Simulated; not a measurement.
An unnamed-code run. Input:

Unnamed-code input:
```yaml
crystal:
  lattice:
    - [4.0882795608, 0.0, 0.0]
    - [0.0, 5.221727899, 0.0]
    - [-2.0234101508, 0.0, 4.9042128741]
  atoms:
    - { symbol: Ni, position: [0.7500830669, 0.833346507, 0.7499960789] }
    - { symbol: Ni, position: [0.2499169331, 0.333346507, 0.2500039211] }
    - { symbol: S, position: [0.2676094726, 0.9504027136, 0.4175094317] }
    - { symbol: S, position: [0.7323905274, 0.4504027136, 0.5824905683] }
    - { symbol: S, position: [0.7676236933, 0.2162907794, 0.9174704659] }
    - { symbol: S, position: [0.2323763067, 0.7162907794, 0.0825295341] }
kpoints:
  mp_grid: { grid: [7, 6, 6] }
hamiltonian:
  xc: r2scan
  pseudopotentials: { paw: { folder: ./paw }, kind: paw }
scf:
  occupations: { method: gaussian, width: 0.01 }
relax:
  f_tol: 0.01
  max_steps: 60
  cell: { stress_tol: 0.015 }
output: { eigenvalues: true }
```

Output (shortened):

```
Relaxation: its limit of steps is 60 (relax.max_steps)
Pseudopotentials: kind: paw
Pseudopotential: Ni, paw, valence charge 18
Pseudopotential: S, paw, valence charge 6
Functional definition: r2SCAN
Crystal: 6 atoms, lattice volume = 104.695 Å³
Basis set: ecut = 500 eV, 2669 PW (Γ), exchange–correlation on 120×160×160 points (64 copies of the dense FFT grid, shifted against one another)
Bands: 36, of which v1, the nominal top of the filled ones, is band 30 counted from 1 (29 counted from 0)
Symmetry: 2 space group operations
Space group: P21 (ITA 4), of the structure as read, at distance tolerance 4.7e-5 Å
k-points: 88 of 252 (time reversal used)
PAW frozen core: Ni, regenerated for the run's functional
PAW frozen core: S, regenerated for the run's functional
Initial density: superposition of atomic densities (chi_scale 0.1, normalization cell, long waves kept (reshape's long-wave potential 0.00 eV rms))
Initial wavefunctions: pseudopotential atomic-orbital guess
Eigensolver: davidson
Functional: x = r2scan, c = r2scan; τ floored in thin density (d = 2e-4 eV/Å³)
all-band conjugate gradients solve this SCF's bands
SCF 1 converged in 12 iterations: F = -15315.865464 eV  dr2 = 7.44e-9
relax step   1: F+E_penalty+E_count = -15315.86546363 eV  Δ(F+E_penalty+E_count) = +0.000e0 eV  max|allowed force component| = 5.266e-3 eV/Å  Δτ_max = 0.0000 Å  P = -0.011 GPa  Ω = 104.695 Å³  (12 SCF iters, dr2 threshold 1.00e-7 eV, accepted)
density extrapolation: transplant  |δρ|_rms = 6.898e-2 e/Å³  SAD shift = 1.447e-3 e/Å³
Crystal: 6 atoms, lattice volume = 104.637 Å³
Initial density: handed on by an earlier stage of this run
Initial wavefunctions: those handed on with the density
SCF 2 converged in 7 iterations: F = -15315.865495 eV  dr2 = 2.43e-9
relax step   2: F+E_penalty+E_count = -15315.86549463 eV  Δ(F+E_penalty+E_count) = -3.100e-5 eV  max|allowed force component| = 4.511e-3 eV/Å  Δτ_max = 0.0007 Å  P = +0.006 GPa  Ω = 104.637 Å³  energy of the carried Pulay correction = +2.078e-5 eV  (7 SCF …
density extrapolation: transplant  |δρ|_rms = 6.899e-2 e/Å³  SAD shift = 1.012e-3 e/Å³
Crystal: 6 atoms, lattice volume = 104.613 Å³
SCF 3 converged in 7 iterations: F = -15315.865507 eV  dr2 = 6.28e-10
relax step   3: F+E_penalty+E_count = -15315.86550714 eV  Δ(F+E_penalty+E_count) = -1.251e-5 eV  max|allowed force component| = 7.794e-4 eV/Å  Δτ_max = 0.0005 Å  P = +0.004 GPa  Ω = 104.613 Å³  energy of the carried Pulay correction = +2.900e-5 eV  (7 SCF …
Crystal: 6 atoms, lattice volume = 104.613 Å³
Initial wavefunctions: pseudopotential atomic-orbital guess (no wavefunctions were taken with the density)
SCF 4 converged in 6 iterations: F = -15315.865474 eV  dr2 = 4.33e-12
relax step   4: F+E_penalty+E_count = -15315.86547386 eV  Δ(F+E_penalty+E_count) = +3.328e-5 eV  max|allowed force component| = 7.770e-4 eV/Å  Δτ_max = 0.0000 Å  P = +0.003 GPa  Ω = 104.613 Å³  stress off target by 6.43e-3 GPa  SCF on the basis re-selected at …
SCF converged after 6 iterations
Free energy (F): -15315.865474 eV
Harris-Foulkes:  -15315.865474 eV  (|F-HF|=1.82e-12)
Internal energy: -15315.865474 eV  (E = F + TS)
E sigma→0 (E₀):  -15315.865474 eV
Fermi energy:    8.766745 eV
--- Per-component energies (eV) ---
  E_band       = -950.032657
  E_kinetic    = 1104.625318
  E_local      = -9521.961504  (includes V_loc(G=0)·N_el)
  E_nonlocal   = -89.793504
  E_hartree    = 4750.676532
  E_xc         = -553.125472
  E_vxc        = -677.179679  (∫ρ·V_xc dr)
  E_paw        = -5810.572519  (= ΣΔE_a)
  E_vpaw       = -1305.980178  (= ΣTr[D̂ρ^β])
  E_aug_tail   = 0.000967  (compensation charges beyond the density's cutoff)
  E_vtau       = 38.903093  (kinetic-family band-sum trace: ∫τ·v_τ [+ j·A + Jᵃ·Aᵃ] dr)
  E_ewald      = -5194.676090
  E_core_change = -1.039202  (= ΣΔE_core)
  E_smearing   =  0.000000  (= −TS)
  E_closure    = 0.000000  (closes the sum)
  Σ components = -15315.865474   (vs F -15315.865474, Δ=0.00e0)
--- Forces (eV/Å), atoms counted from 1 ---
  atom   1  Ni    -0.00029625    -0.00012573     0.00000477
  atom   2  Ni     0.00029625    -0.00012573    -0.00000477
  atom   3  S      0.00008545    -0.00065312    -0.00042166
  atom   4  S     -0.00008545    -0.00065312     0.00042166
  atom   5  S     -0.00001192     0.00077614    -0.00076309
  atom   6  S      0.00001192     0.00077614     0.00076309
  max |Σ_I F_I| component: 5.44e-6 eV/Å
--- Stress (GPa, compression-positive) ---
       -0.000566       0.000000       0.000903
        0.000000       0.006426       0.000000
        0.000904       0.000000       0.003850
  P = ⅓ Tr σ = 0.0032 GPa (0.032 kbar)
  The stress holds the Pulay correction. Without it, at fixed plane waves, as pw.x and ABINIT print it: P = -0.0587 GPa
  The stress includes an estimate of the error left by incomplete SCF convergence (largest component  0.0000 GPa …
--- Band table (eV; the first three rows and the last of 88) ---
  k-point 0: bands = ["-98.5292", "-98.5291", "-57.8547", "-57.8538", "-57.8076", "-57.8066", "-56.6621", "-56.6620", "-8.9309", "-7.2174", "-4.2406", "-3.9379", "1.1439", "2.2310", "2.2916", "2.8609", "2.8730", "3.6551", "4.9094", "4.9435", "5.1382", …
  k-point 1: bands = ["-98.5292", "-98.5291", "-57.8547", "-57.8539", "-57.8075", "-57.8067", "-56.6621", "-56.6620", "-8.8225", "-7.3191", "-4.2476", "-4.0690", "1.2600", "1.6426", "2.2213", "3.2261", "3.2814", "3.8630", "4.4882", "4.6112", "5.4407", …
  k-point 2: bands = ["-98.5291", "-98.5291", "-57.8545", "-57.8541", "-57.8073", "-57.8069", "-56.6621", "-56.6620", "-8.5162", "-7.6279", "-4.2744", "-4.2548", "1.0007", "1.0527", "3.0835", "3.5051", "3.5288", "3.9686", "4.3138", "4.6158", "5.4820", …
  k-point 87: bands = ["-98.5291", "-98.5291", "-57.8543", "-57.8543", "-57.8071", "-57.8071", "-56.6621", "-56.6621", "-7.8829", "-7.8829", "-4.3707", "-4.3707", "1.0676", "1.0676", "2.5389", "2.5389", "3.4977", "3.4977", "4.4976", "4.4976", "5.8554", …
  band table: 36 of 36 bands, residual norms ≤ 1.0e-3 eV
--- Relaxed structure (3 steps of the walk, 3 accepted, 1 SCFs on fresh bases) ---
  F+E_penalty+E_count = -15315.86547386 eV   max|allowed force component| = 7.770e-4 eV/Å   (the final SCF, on the basis selected at the relaxed cell)
to start a new deck from the relaxed geometry:
  cell:  # Å, volume = 104.6131 Å³
    - [4.085948236811567, 0.0, 0.0004042195927200726]
    - [0.0, 5.221524130175844, 0.0]
    - [-2.0217714165955636, 0.0, 4.9031824142378735]
  atoms:
    - { symbol: Ni, position: [0.7500151831589678, 0.8333504347675823, 0.7499946701481905] }
    - { symbol: Ni, position: [0.2499848168410321, 0.33335043476758247, 0.25000532985180934] }
    - { symbol: S, position: [0.26734626645597825, 0.9503185892237358, 0.41746090076569475] }
    - { symbol: S, position: [0.7326537335440216, 0.4503185892237359, 0.5825390992343052] }
    - { symbol: S, position: [0.767344424242431, 0.21637097600868152, 0.9174662212475932] }
    - { symbol: S, position: [0.2326555757575688, 0.7163709760086814, 0.08253377875240676] }
```

Cost: roughly 8 core-minutes on shared cores.

Space group P2_1/c at a looser tolerance; at its tight one, the run found only P2_1, with two operations. The first step of the workflow began from a Materials Project structure, measured or hypothetical; the Crystallography Open Database copy checked does not list it. COD files the formula under space group No. 205, so this cell is another polymorph or a model. Its standing as an ambient phase is unchecked. Symmetry was held in the r²SCAN relaxation; its stability against distortions is not shown here. No spin polarisation was allowed. A crystal of weakly bound layers computed without a dispersion correction: the cell and the soft elastic constants depend strongly on that.

Potentials: the earlier of the program's two PAW sets. The files were generated under PBE; for other functionals the program regenerates the frozen cores, and for LDA and PBEsol the local potential too.

The unnamed code is a plane-wave DFT program.
